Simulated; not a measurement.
**How the vibrations of ScPd change with volume**

Level of theory: DFT LDA, scalar-relativistic, plane waves, PAW. Cutoff 420 eV, 12×12×12 k-points (Γ-centred), Fermi-Dirac smearing of 0.15 eV. No spin polarisation. Phonons by linear response, acoustic sum rule imposed.

The cell, relaxed at this level:
```
Sc Pd
1.0
     3.23088    0.00000    0.00000
     0.00000    3.23088    0.00000
     0.00000    0.00000    3.23088
Sc Pd
1 1
Direct
  0.50000 0.50000 0.50000
  0.00000 0.00000 0.00000
```

In a metal, frequencies depend on the k mesh and the smearing, soft modes most.

Cells at 0.98 and 1.02 times the equilibrium volume were relaxed in shape and atoms as far as symmetry leaves them free; γ = −d ln ν / d ln V, modes matched by rank.

Task: Give the optical frequencies at Γ (cm⁻¹) at the three volumes and the mode Grüneisen parameters.

Result:
```json
{"0.98 V": "182", "V": "173", "1.02 V": "164", "γ": "2.62", "degeneracy": "3"}
```

Task: What pressures hold the two strained cells, and what bulk modulus follows?

Result: 2.83 GPa at 0.98 V and -2.54 GPa at 1.02 V, so B = −dP/d ln V ≈ 134 GPa.

Wall-clock times, where recorded: LDA single point (2 runs, 2 atoms), 2.8 to 3.6 s each; LDA cell relaxation (2 atoms), 12 s; LDA phonon run (3 runs), 36 to 37 s each. They ran on one thread of Arm Neoverse V1. This isn't a like-for-like benchmark. The hosts were shared with other jobs. The program was a development build.
